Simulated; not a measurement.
An input:

Input:
```yaml
crystal:
  lattice:
    - [1.54579, -4.70029, 0.0]
    - [1.54579, 4.70029, 0.0]
    - [0.0, 0.0, 3.87962]
  atoms:
    - { symbol: Al, position: [0.639, 0.361, 0.25] }
    - { symbol: Pd, position: [0.918, 0.082, 0.25] }
    - { symbol: Al, position: [0.361, 0.639, 0.75] }
    - { symbol: Pd, position: [0.082, 0.918, 0.75] }
kpoints:
  mp_grid: { grid: [11, 11, 9] }
hamiltonian:
  xc: r2scan
  pseudopotentials: { kind: paw }
scf:
  occupations: { method: gaussian, width: 0.1 }
relax:
  f_tol: 0.02
  max_steps: 150
  cell: {}
output: { eigenvalues: true }
```

Question: How many symmetry operations and irreducible k-points will the run report?

Answer: 8 operations, 180 of 1089 k-points.

Question: With a cutoff of 500 eV, how many plane waves at Γ?

Answer: 1419.

It took around 6 core-minutes (rough) on shared server cores.

Space group Cmcm. The start of the workflow was typed in or built on a structure type; neither database checked (COD, Materials Project) lists it. Its standing as an ambient phase is unchecked. The r²SCAN relaxation kept the symmetry of its start; whether a distortion lowers the energy is not shown. No spin polarisation was allowed.

Potentials: the later of the program's two PAW sets.

The program is a plane-wave DFT code.
